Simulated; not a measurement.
# From formation energies to a reaction energy: LiGeH3

Computed with an electronic-structure code, DFT PBE, scalar-relativistic, plane waves, PAW. Settings: cutoff 420 eV, Γ-centred meshes spaced at most about 0.3 Å⁻¹, and about 0.25 Å⁻¹ or finer for metals (2π included), Gaussian smearing. No spin polarisation.

Formation energies are uncorrected and refer to the elements' standard structures at the same level (H₂ as a molecule).

These are static total energies at zero pressure. With hydrogen, zero-point motion can shift formation energies by some tens of meV/atom.

A trial structure of LiGeH3 (reached from: perovskite family, tilts a0a0c+; relaxed: space group P4/mbm (No. 127), a = 5.380 Å, c = 3.659 Å) has a formation energy of 0.209 eV/atom. At its composition the lowest mixture among the elements and 6 reference phases computed alike (others may be missing) consists of these:

```tsv
phase	source	ΔE_f (eV/atom)
Ge (solid)	element	-0.003
H2 (gas)	element	0.000
LiH (Fm-3m)	textbook type	-0.417
```

The lowest database cell of Ge (-0.003) lies slightly below the reference, hence the non-zero entry.

Problem. Write the balanced decomposition and find its energy per atom, per formula unit and per mole of formula units.

Solution. Balancing Li, Ge and H gives LiGeH3 → Ge + H2 + LiH. The left side holds 5 atoms, and the products take 1/5 (Ge), 2/5 (H2) and 2/5 (LiH) of them. The mixture therefore lies at 1/5 × (-0.003) + 2/5 × (0.000) + 2/5 × (-0.417) = -0.167 eV/atom. The reaction energy is -0.167 − (0.209) = -0.376 eV/atom. Times 5 atoms that is -1.880 eV per LiGeH3, and times 96.485 it is -181 kJ per mole of LiGeH3. Decomposition is downhill, so the trial structure is unstable against this mixture. Entropy of the gas would favour the products further at finite temperature.
